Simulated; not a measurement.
# LuCd under compression and expansion

Space group Pm-3m (No. 221). a = 3.641 Å, b = 3.641 Å, c = 3.641 Å, α = 90.00°, β = 90.00°, γ = 90.00°
```json
{"atom": "Lu", "site": "1b", "symmetry": "m-3m", "x": "0.5000", "y": "0.5000", "z": "0.5000"}
{"atom": "Cd", "site": "1a", "symmetry": "m-3m", "x": "0.0000", "y": "0.0000", "z": "0.0000"}
```

The runs use the primitive cell with vectors (3.641, 0.000, 0.000), (0.000, 3.641, 0.000), (0.000, 0.000, 3.641) Å, to which the k mesh refers.

The cell is the one relaxed in the Materials Project (mp-2217), not relaxed further here; entries there can be hypothetical.

No spin–orbit coupling, which matters for the heavy atoms here.

All numbers are computed: DFT, r2SCAN, all-electron LAPW, scalar-relativistic; DFT, r2SCAN, PAW with the program's default frozen-core files, scalar-relativistic.

For LAPW: a Γ-centred 11×11×11 k mesh, Fermi–Dirac smearing of 0.08 eV, basis error target 1 meV/atom, no spin polarisation. PAW takes a cutoff of 500 eV at this cell (files made with PBE, cores remade for this functional). The runs share mesh, smearing and spin set-up. Plane-wave (PAW) pressures include the program's estimate of the Pulay term.

The cell above is scaled evenly, with fractional coordinates and shape held.

```json
{"V/V(cell)": "0.9500", "V (Å³/atom)": "22.927", "P, LAPW (GPa)": "4.04", "P, PAW (GPa)": "4.03", "free energy over the lowest listed, PAW (meV/atom)": "14.8"}
{"V/V(cell)": "0.9750", "V (Å³/atom)": "23.531", "P, LAPW (GPa)": "1.93", "P, PAW (GPa)": "1.92", "free energy over the lowest listed, PAW (meV/atom)": "3.7"}
{"V/V(cell)": "1.0000", "V (Å³/atom)": "24.134", "P, LAPW (GPa)": "0.09", "P, PAW (GPa)": "0.08", "free energy over the lowest listed, PAW (meV/atom)": "0.0"}
{"V/V(cell)": "1.0250", "V (Å³/atom)": "24.737", "P, LAPW (GPa)": "?", "P, PAW (GPa)": "?", "free energy over the lowest listed, PAW (meV/atom)": "?"}
{"V/V(cell)": "1.0500", "V (Å³/atom)": "25.341", "P, LAPW (GPa)": "-2.91", "P, PAW (GPa)": "-2.92", "free energy over the lowest listed, PAW (meV/atom)": "11.2"}
```

Task: Fill in the row V/V(cell) = 1.0250.

Result: P, LAPW (GPa) = -1.51, P, PAW (GPa) = -1.52, free energy over the lowest listed, PAW (meV/atom) = 2.8.

Task: What do Birch–Murnaghan fits to the pressures give?

Result: LAPW: V0 = 24.17 Å³/atom, B0 = 68 GPa, B0′ = 4.4; PAW: V0 = 24.16 Å³/atom, B0 = 68 GPa, B0′ = 4.4.

PAW's V0 lies -0.01 % from the all-electron value and its B0 0.0 %. Symmetry fixes shape and coordinates here, so this is the relaxed modulus.

Timing: 10 timed runs behind this (inputs of 2 atoms) needed 13 to 31 s of wall time each (median 23 s), on one thread (processor not recorded). The program was a development build.
